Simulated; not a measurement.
### Question
Each is relaxed and computed with an electronic-structure code at the r²SCAN level (PAW). Which is the only metal?
A. Cs2LiAlF6, P-3m1 (Cs on 2d, Li on 1a, Al on 1b, F on 6i)
B. SiC, zinc blende
C. Ca2H3Br, P-3m1 (Ca on 2d, H on 2d, H on 1a, Br on 1b)
D. AlCo2Si2, P-3m1 (Al on 1a, Co on 2d, Si on 2d)

### Answer
D, AlCo2Si2, P-3m1 (Al on 1a, Co on 2d, Si on 2d). AlCo2Si2: metal; Cs2LiAlF6: gap 8.15 eV; Ca2H3Br: gap 2.10 eV (indirect); SiC: gap 1.71 eV (indirect). Standing as an ambient phase not checked: AlCo2Si2, P-3m1 (Al on 1a, Co on 2d, Si on 2d); Cs2LiAlF6, P-3m1 (Cs on 2d, Li on 1a, Al on 1b, F on 6i); Ca2H3Br, P-3m1 (Ca on 2d, H on 2d, H on 1a, Br on 1b). All cells were relaxed under the symmetry of their starts (and spin orders); stability against distortions was not tested throughout. Rows with no word on spin ran without spin polarisation. Spin–orbit coupling is left out wherever it is not named.

Potentials: the later of the program's two PAW sets.
